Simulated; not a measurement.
**Question.** Monolayer W2NO2 (M2XT2 MXene (hcp sites)-type, P-3m1 in the vacuum cell, 5 atoms) is relaxed with r²SCAN+D4 in a plane-wave PAW code. What in-plane lattice and thickness result?

**Answer.** a = 2.848 Å; 5.26 Å between the outermost nuclei.

Electronic character: metallic. Work function: 5.14 eV. Gap with spin–orbit coupling: none. Bader charges: O -1.06, W +1.85, N -1.58 e.

The layer was typed in or built on a layer type; whether it exists free-standing was not checked. The cell was relaxed with r²SCAN+D4 under the symmetry of its start; whether a distortion lowers the energy is not shown. The workflow began spin-polarised and lost its moments. No Hubbard U is applied. Scalar-relativistic: spin–orbit coupling is off unless named, which matters more the heavier the elements.

Potentials: the later of the program's two PAW sets.
